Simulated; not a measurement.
## Ti3Cl2N2 as a free-standing sheet: computed properties

Ti₃Cl₂N₂:
```yaml
crystal:
  lattice:
    - [3.18762, 0.00000, 0.00000]
    - [-1.59381, 2.76056, 0.00000]
    - [0.00000, 0.00000, 42.00000]
  atoms:
    - { symbol: Cl, position: [0.00000, 0.00000, 0.40735] }
    - { symbol: Ti, position: [0.33333, 0.66667, 0.44854] }
    - { symbol: N, position: [0.66667, 0.33333, 0.47035] }
    - { symbol: Ti, position: [0.00000, 0.00000, 0.50000] }
    - { symbol: N, position: [0.33333, 0.66667, 0.52965] }
    - { symbol: Ti, position: [0.66667, 0.33333, 0.55146] }
    - { symbol: Cl, position: [0.00000, 0.00000, 0.59265] }
```
The layer is periodic in x and y and isolated along z.

Method: PBE in a plane-wave PAW code. Lattice and atoms are relaxed at this level; other levels are named.

Structure:

```
Property                                     Value
-------------------------------------  -----------
In-plane lattice                       a = 3.188 Å
Distance between the outermost nuclei       7.78 Å
```

Electronic structure:

```
Quantity                 Value
--------------------  --------
Electronic character  metallic
Work function          4.24 eV
```

Phonons:

```
Property                                          Result
-----------------------------  -------------------------
Highest zone-centre frequency                   517 cm⁻¹
Dynamical stability at Γ       no clearly imaginary mode
```

Space group P-3m1 (M3X2T2 MXene-type). The layer was typed in or built on a layer type; whether it exists free-standing was not checked. The PBE relaxation kept the symmetry of its start. The run is not spin-polarised. Without spin polarisation and U, an open-shell compound can come out a false metal. As this level gives no gap, phonon frequencies hold no LO–TO term and depend on the k-mesh and smearing (Fermi–Dirac, 0.1 eV here).

Potentials: the later of the program's two PAW sets.
